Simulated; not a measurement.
TiO₂:
```
TiO2
1.0
    4.54792     0.00000     0.00000
    0.00000     4.54792     0.00000
    0.00000     0.00000     2.91732
Ti O
2 4
Cartesian
  2.27396   2.27396   0.00000
  0.00000   0.00000   1.45866
  3.16551   3.16551   1.45866
  1.38241   1.38241   1.45866
  3.65637   0.89155   0.00000
  0.89155   3.65637   0.00000
```

x, y and z are the axes in which the lattice vectors are written.

Problem. Give the high-frequency dielectric tensor and the Born effective charge tensors of the independent atoms from DFPT, plane-wave PAW LDA.

Solution. 
ε∞:
```
7.47  0.00  0.00
0.00  7.47  0.00
0.00  0.00  8.83
```
Z* of atom 1 (Ti), rows: field, columns: displacement, in e:
```
 6.32  -1.00   0.00
-1.00   6.32   0.00
 0.00   0.00   7.64
```
Z* of atom 3 (O), rows: field, columns: displacement, in e:
```
-3.16  -1.80   0.00
-1.80  -3.16   0.00
 0.00   0.00  -3.82
```

Born charges measure polarisation by displacement and can exceed static charges by far.

Space group P4_2/mnm (rutile). The cell was relaxed with LDA under the symmetry of its start; phonons on a q-mesh show weakly imaginary modes. The run is not spin-polarised.

Potentials: the later of the program's two PAW sets.
